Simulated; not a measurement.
# Hf2NbN2: balancing the decomposition

Method: DFT PBE, scalar-relativistic, plane waves, PAW. Settings: cutoff 420 eV, Γ-centred meshes spaced at most about 0.3 Å⁻¹, and about 0.25 Å⁻¹ or finer for metals (2π included), Gaussian smearing. No spin polarisation.

Formation energies are uncorrected and refer to the elements' standard structures at the same level (N₂ as a molecule).

These are static total energies at zero pressure. These runs have no spin–orbit coupling, which can matter for Hf.

A trial structure of Hf2NbN2 (reached from: random cell; relaxed: space group P-6m2 (No. 187), a = 3.025 Å, c = 8.808 Å) has a formation energy of -0.795 eV/atom. At its composition the lowest mixture among the elements and 14 reference phases computed alike (others may be missing) consists of these:

```tsv
phase	source	ΔE_f (eV/atom)
Nb (solid)	element	0.000
HfN (Fm-3m)	textbook type	-1.657
```

Question: Write the balanced decomposition and find its energy per atom, per formula unit and per mole of formula units.

Answer: Balancing Hf, Nb and N gives Hf2NbN2 → Nb + 2 HfN. The left side holds 5 atoms, and the products take 1/5 (Nb) and 4/5 (HfN) of them. The mixture therefore lies at 1/5 × (0.000) + 4/5 × (-1.657) = -1.326 eV/atom. The reaction energy is -1.326 − (-0.795) = -0.531 eV/atom. Times 5 atoms that is -2.655 eV per Hf2NbN2, and times 96.485 it is -256 kJ per mole of Hf2NbN2. Decomposition is downhill, so the trial structure is unstable against this mixture.
